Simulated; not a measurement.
An unnamed-code run. Input:

Unnamed-code input:
```yaml
crystal:
  lattice:
    - [0.0, 2.7541971379, 2.7541971379]
    - [2.7541971379, 0.0, 2.7541971379]
    - [2.7541971379, 2.7541971379, 0.0]
  atoms:
    - { symbol: Se, position: [0.0, 0.0, 0.0] }
    - { symbol: Mg, position: [0.5, 0.5, 0.5] }
kpoints:
  mp_grid: { grid: [9, 9, 9] }
  band_path:
    path:
      - [[0.0, 0.0, 0.0], [0.5, 0.0, 0.5], [0.625, 0.25, 0.625]]  # Γ-X-U
      - [[0.375, 0.375, 0.75], [0.0, 0.0, 0.0], [0.5, 0.5, 0.5], [0.5, 0.25, 0.75], [0.5, 0.0, 0.5]]  # K-Γ-L-W-X
      - [VBM, CBM]
    npoints: 18
basis: { xc_grid: 2 }
hamiltonian:
  xc: pbe
  pseudopotentials: { kind: paw }
scf:
  n_extra_bands: 8
  convergence: { dr2_threshold: 0.0000000001 }
  occupations: { method: fixed }
checkpoint: { write: static.run }
output:
  forces: true
  stress: true
  eigenvalues: true
  cutoff_correction: 700 eV
  dos:
    e_range: [-15.0, 12.0]
    de: 0.05
    nscf_kmesh: { grid: [13, 13, 13] }
    projected: { site_lists: { cell: [Mg, Se] } }
```

Output (shortened):

```
Pseudopotentials: kind: paw
Pseudopotential: Se, paw, valence charge 16
Pseudopotential: Mg, paw, valence charge 10
Functional definition: PBE
Crystal: 2 atoms, lattice volume = 41.784 Å³
Basis set: ecut = 420 eV, 869 PW (Γ), exchange–correlation on 54×54×54 points (8 copies of the dense FFT grid, shifted against one another)
Bands: 21, of which v1, the nominal top of the filled ones, is band 13 counted from 1 (12 counted from 0)
Symmetry: 48 space group operations
Space group: Fm-3m (ITA 225), of the structure as read, at distance tolerance 3.5e-5 Å
k-points: 35 of 729
Initial wavefunctions: pseudopotential atomic-orbital guess
Eigensolver: davidson
Functional: x = pbe(κ = 0.804, μ = 0.2195149727645171), c = pbe(β = 0.06672455060314922)
SCF iter   1: F=—  HF=-7395.364247 eV  |F-HF|=—  |Δ(HF+E_count)|=         —  Δρ=7.50e-4  dr2=2.95e-4  ethr=1.77e-3  ⟨swp⟩=4.8  Hψ=2960  notcnv=0  defer=194
all-band conjugate gradients solve this SCF's bands
preconditioner: auto → none
SCF iter   2: F=—  HF=-7395.363710 eV  |F-HF|=—  |Δ(HF+E_count)|=   5.37e-4  Δρ=5.25e-4  dr2=1.83e-4  ethr=1.13e-6  ⟨swp⟩=3.0  Hψ=1679  notcnv=0  defer=205
SCF iter   3: F=—  HF=-7395.363709 eV  |F-HF|=—  |Δ(HF+E_count)|=   1.14e-6  Δρ=3.23e-4  dr2=5.81e-5  ethr=7.03e-7  ⟨swp⟩=2.7  Hψ=1054  notcnv=0  defer=205
SCF iter   4: F=—  HF=-7395.363679 eV  |F-HF|=—  |Δ(HF+E_count)|=   2.98e-5  Δρ=7.97e-5  dr2=2.10e-6  ethr=2.24e-7  ⟨swp⟩=2.0  Hψ=1073  notcnv=0  defer=155
SCF iter   5: F=—  HF=-7395.363679 eV  |F-HF|=—  |Δ(HF+E_count)|=   5.96e-7  Δρ=1.40e-5  dr2=5.82e-8  ethr=8.09e-9  ⟨swp⟩=2.0  Hψ=754  notcnv=0  defer=92
SCF iter   6: F=—  HF=-7395.363679 eV  |F-HF|=—  |Δ(HF+E_count)|=   2.22e-8  Δρ=1.68e-6  dr2=1.48e-9  ethr=2.24e-10  ⟨swp⟩=2.0  Hψ=1063  notcnv=0  defer=92
SCF iter   7: F=-7395.363679 eV  HF=-7395.363679 eV  |F-HF|=4.09e-11  |Δ(HF+E_count)|=  6.24e-10  Δρ=2.65e-7  dr2=4.87e-11  ethr=1.00e-12  ⟨swp⟩=7.4  Hψ=3956  notcnv=0
SCF 1 converged in 7 iterations: F = -7395.363679 eV  dr2 = 4.87e-11
NSCF: frozen V_eff on 16 k-points
NSCF: frozen V_eff on 16 k-points
NSCF: frozen V_eff on 16 k-points
NSCF: frozen V_eff on 12 k-points
NSCF: frozen V_eff on 5 k-points
NSCF: frozen V_eff on 11 k-points
NSCF: frozen V_eff on 9 k-points
NSCF: frozen V_eff on 5 k-points
NSCF: frozen V_eff on 9 k-points
NSCF: frozen V_eff on 6 k-points
NSCF: frozen V_eff on 4 k-points
NSCF: frozen V_eff on 2 k-points
NSCF: frozen V_eff on 5 k-points
NSCF: frozen V_eff on 2 k-points
NSCF: frozen V_eff on 6 k-points
NSCF: frozen V_eff on 4 k-points
NSCF: frozen V_eff on 2 k-points
NSCF: frozen V_eff on 129 k-points
NSCF: frozen V_eff on 84 k-points
SCF converged after 7 iterations
Free energy (F): -7395.363679 eV
Harris-Foulkes:  -7395.363679 eV  (|F-HF|=4.09e-11)
Internal energy: -7395.363679 eV  (E = F + TS)
E sigma→0 (E₀):  -7395.363679 eV
Estimated correction to a cutoff of 700 eV: -0.000606 eV
Fermi energy:    7.364198 eV
--- Per-component energies (eV) ---
  E_band       = -710.388896
  E_kinetic    = 196.317146
  E_local      = -3866.962839  (includes V_loc(G=0)·N_el)
  E_nonlocal   = -501.425296
  E_hartree    = 1704.009490
  E_xc         = -134.478629
  E_vxc        = -137.319017  (∫ρ·V_xc dr)
  E_paw        = -2203.627066  (= ΣΔE_a)
  E_vpaw       = 190.983026  (= ΣTr[D̂ρ^β])
  E_aug_tail   = -0.000582  (compensation charges beyond the density's cutoff)
  E_ewald      = -2589.195904
  E_smearing   =  0.000000  (= −TS)
  E_closure    =  0.000000  (closes the sum)
  Σ components = -7395.363679   (vs F -7395.363679, Δ=0.00e0)
  [band-id]    e_kinetic+e_local+e_nonlocal+2·e_hartree+e_vxc+e_vpaw+e_augmentation_tail = -710.388582   (vs E_band -710.388896, Δ=3.14e-4)
--- Forces (eV/Å), atoms counted from 1 ---
  atom   1  Se     0.00000000     0.00000000     0.00000000
  atom   2  Mg     0.00000000     0.00000000     0.00000000
  max |Σ_I F_I| component: 0.0 eV/Å
--- Stress (GPa, compression-positive) ---
       -0.004183       0.000000       0.000000
        0.000000      -0.004183       0.000000
        0.000000       0.000000      -0.004183
  P = ⅓ Tr σ = -0.0042 GPa (-0.042 kbar)
  The stress holds the Pulay correction. Without it, at fixed plane waves, as pw.x and ABINIT print it: P = -0.0107 GPa
  The stress includes an estimate of the error left by incomplete SCF convergence (largest component -0.0002 GPa).
--- Band table (eV; the first three rows and the last of 35) ---
  k-point 0: bands = ["-68.0306", "-38.8058", "-38.8058", "-38.8001", "-38.8001", "-38.8001", "-34.7830", "-34.7830", "-34.7830", "-5.4110", "7.3642", "7.3642", "7.3642", "9.7654", "14.7973", "14.7973", "14.7973", "17.2978", "17.2978", "18.3022", "18.4220"]
  k-point 1: bands = ["-68.0305", "-38.8059", "-38.8059", "-38.8001", "-38.8001", "-38.8001", "-34.7834", "-34.7830", "-34.7830", "-5.3109", "6.3615", "7.2884", "7.2884", "10.6029", "14.4908", "14.9863", "14.9863", "16.3645", "16.3645", "18.0562", "19.4546"]
  k-point 2: bands = ["-68.0305", "-38.8059", "-38.8059", "-38.8001", "-38.8000", "-38.8000", "-34.7842", "-34.7831", "-34.7831", "-5.0363", "4.8041", "7.1125", "7.1125", "11.3485", "14.6051", "14.6051", "14.7367", "16.5967", "16.5967", "17.3753", "21.9783"]
  k-point 34: bands = ["-68.0304", "-38.8059", "-38.8058", "-38.8000", "-38.7999", "-38.7996", "-34.7851", "-34.7847", "-34.7839", "-4.0609", "3.8619", "4.4328", "5.1826", "11.7021", "14.0849", "14.3297", "15.8934", "19.7455", "19.7477", "22.5234", "23.5798"]
  band table: 21 of 21 bands, residual norms ≤ 1.0e-3 eV
```

Cost: around 11 core-seconds (rough) on shared cores.

The cell was relaxed with PBE under the symmetry of its start. Scalar-relativistic: spin–orbit coupling is off unless named, which matters more the heavier the elements.

Potentials: the later of the program's two PAW sets.

The unnamed code is a plane-wave DFT program.
